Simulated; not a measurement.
Data:

CaGaN:
Space group P4/nmm, origin choice 1 (No. 129); a = 3.590 Å, b = 3.590 Å, c = 7.564 Å, α = 90.00°, β = 90.00°, γ = 90.00°

```
atom  site  symmetry       x       y       z
----  ----  --------  ------  ------  ------
Ga      2c       4mm  0.0000  0.5000  0.0833
Ca      2c       4mm  0.5000  0.0000  0.3515
N       2c       4mm  0.0000  0.5000  0.3295
```

This is the PBE-relaxed structure.

All from DFT-PBE with PAW potentials, unless another level is named. Estimate the electronic character.

metallic (no gap).

What about the density of states at the Fermi level?

0.15 states/eV per atom (mean over ±0.08 eV).

Predict the formation energy from the elements (no fitted shifts).

-0.70 eV/atom.

The workflow started from an entry of the Crystallography Open Database (COD). Its standing as an ambient phase is unchecked. The cell was relaxed with PBE under the symmetry of its start; its stability against distortions is not shown here. The references are the lowest solids computed at this level, not always the standard phases (solids in place of the gases). Spin–orbit coupling is left out wherever it is not named.

Potentials: the later of the program's two PAW sets.
